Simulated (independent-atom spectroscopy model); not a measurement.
Model calculation of the angle-resolved photoelectron peak ratio of a uniform film on a substrate, with effective attenuation lengths from TPP-2M inelastic mean free paths (nominal band gaps) corrected for elastic scattering by the single-scattering albedo, Dirac-Hartree-Slater cross sections, magic-angle geometry in the dipole approximation. Angles are from the surface normal. Film Co (8.6 g/cm³) on Si (2.33 g/cm³), photon energy 5414.7 eV, peaks Co 2s (film) and Si 1s (substrate).

Attenuation lengths: 4.63 nm for the film peak in the film, 3.78 nm for the substrate peak in the film and 6.42 nm in the substrate.

Q: The model is R = R∞·[1 − exp(−d/(L_f cos θ))]/exp(−d/(L_s cos θ)), with L_f and L_s the lengths of the film and substrate peaks in the film, and R∞ = 0.7500 the ratio of the two bulk signals. How thick is the film?

```tsv
emission angle (°)	film/substrate ratio
0	65.9
10	70.8
20	88.5
30	134
40	265
```

A: d = 17 nm. At normal emission 1 − exp(−d/L_f) = 0.975 and exp(−d/L_s) = 0.0111, which gives R ≈ 65.9.
